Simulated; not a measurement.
Total density of states per atom from the unnamed program at the r²SCAN+D4 level (PAW), in 0.25 eV bins, energy from the Fermi level:

```
E (eV) | states/eV/atom
    -7.85 | ########## 0.33
    -7.60 | ###### 0.18
    -7.35 | #### 0.14
    -7.10 | #### 0.12
    -6.85 | ### 0.11
    -6.60 | ### 0.10
    -6.35 | ### 0.09
    -6.10 | ### 0.10
    -5.85 | ######## 0.26
    -5.60 | ####### 0.22
    -5.35 | #### 0.13
    -5.10 | #### 0.14
    -4.85 | ##### 0.17
    -4.60 | ####### 0.21
    -4.35 | ########### 0.36
    -4.10 | ############## 0.43
    -3.85 | ############### 0.47
    -3.60 | ##################### 0.66
    -3.35 | #################### 0.63
    -3.10 | ################# 0.54
    -2.85 | ###################### 0.70
    -2.60 | ################### 0.59
    -2.35 | ############# 0.42
    -2.10 | ########### 0.34
    -1.85 | ########## 0.32
    -1.60 | ######## 0.25
    -1.35 | ############## 0.45
    -1.10 | ######################## 0.78
    -0.85 | ########################## 0.84
    -0.60 | ############################## 0.96
    -0.35 | ############################ 0.88
    -0.10 | ###################### 0.71
     0.15 | ###### 0.20
     0.40 | ####### 0.21
     0.65 | ## 0.07
     0.90 | # 0.05
     1.15 | # 0.02
     1.40 |  0.00
     1.65 |  0.00
     1.90 |  0.00
     2.15 |  0.00
     2.40 |  0.00
     2.65 |  0.00
     2.90 |  0.00
     3.15 | # 0.05
     3.40 | #### 0.12
     3.65 | ##### 0.15
     3.90 | ###### 0.19
     4.15 | ######## 0.25
     4.40 | ###### 0.21
     4.65 | ####### 0.24
```

### Question
Which compound is it?
A. TaAs4Ge2, MA2Z4 (prismatic core, outer Z over the empty site)-type layer
B. Mo2Cl2N, M2XT2 MXene (hcp sites)-type layer
C. ScGe2N4, MA2Z4 (octahedral core, outer Z over the far inner Z)-type layer
D. Y2NS2, M2XT2 MXene (fcc sites)-type layer

### Answer
C, ScGe2N4, MA2Z4 (octahedral core, outer Z over the far inner Z)-type layer

Space group P-3m1 (MA2Z4 (octahedral core, outer Z over the far inner Z)-type). The layer was typed in or built on a layer type; whether it exists free-standing was not checked. The r²SCAN+D4 relaxation kept the symmetry of its start; its stability against distortions is not shown here. Magnetic state: ferromagnetic, the only order run, not a proven ground state. The moment, about 0.5 μB per cell, sits mostly on the two inner nitrogen atoms, not on scandium; opposite moments on these two were not tried. Other orbital occupations within this spin state were not tried. No Hubbard U is applied. Spin–orbit coupling is left out wherever it is not named.

Potentials: the later of the program's two PAW sets.
